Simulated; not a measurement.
Ge (diamond)

```yaml
crystal:
  lattice:
    - [0.00000, 5.62196, 5.62196]
    - [2.81098, 0.00000, 2.81098]
    - [2.81098, 2.81098, 0.00000]
  atoms:
    - { symbol: Ge, position: [0.00000, 0.00000, 0.00000] }
    - { symbol: Ge, position: [0.50000, 0.00000, 0.00000] }
    - { symbol: Ge, position: [0.12500, 0.25000, 0.25000] }
    - { symbol: Ge, position: [0.62500, 0.25000, 0.25000] }
```

The atoms are displaced by Q × the pattern below (from a DFPT mode at L = (0.5, 0.0, 0.0), largest move 1; Q in Å), at fixed cell. It is one choice among 2 degenerate patterns. (q is in reciprocal vectors of the primitive cell; the cell shown is doubled to hold the pattern.)

```json
[
 {"atom": "Ge1", "x": "0.285", "y": "-0.520", "z": "0.805"},
 {"atom": "Ge2", "x": "-0.285", "y": "0.520", "z": "-0.805"},
 {"atom": "Ge3", "x": "0.285", "y": "-0.520", "z": "0.805"},
 {"atom": "Ge4", "x": "-0.285", "y": "0.520", "z": "-0.805"}
]
```

All values below come from LDA (plane waves to 420 eV, PAW, scalar-relativistic). k mesh 5×10×10 (Γ-centred), Fermi-Dirac smearing 0.05 eV. With partly filled bands, energies and forces of such displacements shift with the k mesh and the smearing. Ge was relaxed with its symmetry unable to fall. The relaxation of Ge began in C2/m and ended in this group.

```json
[
 {"Q (Å)": "-0.100", "−dE/dQ from forces (eV/Å)": "0.378"},
 {"Q (Å)": "-0.083", "−dE/dQ from forces (eV/Å)": "0.312"},
 {"Q (Å)": "-0.067", "−dE/dQ from forces (eV/Å)": "0.248"},
 {"Q (Å)": "-0.050", "−dE/dQ from forces (eV/Å)": "0.184"},
 {"Q (Å)": "-0.033", "−dE/dQ from forces (eV/Å)": "0.122"},
 {"Q (Å)": "-0.017", "−dE/dQ from forces (eV/Å)": "0.061"},
 {"Q (Å)": "0.000", "−dE/dQ from forces (eV/Å)": "0.000"},
 {"Q (Å)": "0.017", "−dE/dQ from forces (eV/Å)": "-0.061"},
 {"Q (Å)": "0.033", "−dE/dQ from forces (eV/Å)": "-0.122"},
 {"Q (Å)": "0.050", "−dE/dQ from forces (eV/Å)": "-0.184"},
 {"Q (Å)": "0.067", "−dE/dQ from forces (eV/Å)": "-0.248"},
 {"Q (Å)": "0.083", "−dE/dQ from forces (eV/Å)": "-0.312"},
 {"Q (Å)": "0.100", "−dE/dQ from forces (eV/Å)": "-0.378"}
]
```

Q: What harmonic wavenumber does the curvature at Q = 0 give?

A: 58 cm⁻¹. E″ = 3.65 eV/Å², M = Σ mᵢ|uᵢ|² = 290.5 u, ν̃ = 521.5·√(|E″|/M).

(A displaced cell: forces are minus the slopes of the energy, force constants its curvatures, and phonons follow from these.)
